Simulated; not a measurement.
Relaxed SnS2 (CdI2 type):

```
CELL_PARAMETERS angstrom
      3.66087     0.00000     0.00000
     -1.83044     3.17041     0.00000
      0.00000     0.00000     5.96417
ATOMIC_POSITIONS crystal
  Sn 0.00000 0.00000 0.00000
  S  0.33333 0.66667 0.24555
  S  0.66667 0.33333 0.75445
```

In each cell atom 1 (Sn, nearest neighbour S at 2.571 Å; its periodic images, 3.7 Å or more away, move with it) moves by s·(0.577, 0.577, 0.577) (along Cartesian [111]), the rest being held.

These are r2SCAN+rVV10 (plane waves to 500 eV, PAW, scalar-relativistic) values and carry that method's errors. k mesh 8×8×5 (Γ-centred), Fermi-Dirac smearing 0.05 eV. E stands for the smeared free energy. SnS2 was relaxed with its symmetry unable to fall. The zero of ΔE is the undisplaced structure.

| s (Å) | ΔE (meV/cell) |
|---|---|
| -0.260 | 360 |
| -0.208 | 229 |
| -0.156 | 128 |
| -0.104 | 57 |
| -0.052 | 14 |
| 0.000 | 0 |
| 0.052 | 14 |
| 0.104 | 57 |
| 0.156 | 128 |
| 0.208 | 229 |
| 0.260 | 360 |

Q: What force constant k = d²E/ds² at s = 0 does the table give?

A: 10 eV/Å². It is the second difference of the nearest points, corrected with the next pair.

Q: With k = 10.48 eV/Å² from the forces, is the well harmonic out to s = 0.260 Å?

A: ½ks² = 354 meV/cell against the computed 360 meV/cell, so the well is close to harmonic there.

(For displaced atoms, the force is minus the slope of the energy, and its curvature is a force constant, which sets phonon frequencies.)
